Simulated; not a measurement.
Here is the system:

BAs:
Space group P4₂/mnm (No. 136); a = b = 5.857 Å, c = 3.372 Å, α = β = γ = 90.00°

```json
[
 {"atom": "B", "site": "4g", "symmetry": "m.2m", "x": "0.1773", "y": "0.1773", "z": "0.5000"},
 {"atom": "As", "site": "4f", "symmetry": "m.2m", "x": "0.3184", "y": "0.3184", "z": "0.0000"}
]
```

This is the r²SCAN-relaxed structure.

**Question.** All from DFT-r²SCAN with PAW potentials, unless another level is named. Give the Bader charges.

**Answer.** B +0.20, As -0.20 e.

Space group P4_2/mnm. The start of the workflow was typed in or built on a structure type; neither database checked (COD, Materials Project) lists it. It is not the phase usual at ambient conditions (space group No. 216). Symmetry was held in the r²SCAN relaxation; its stability against distortions is not shown here.

Potentials: the later of the program's two PAW sets.
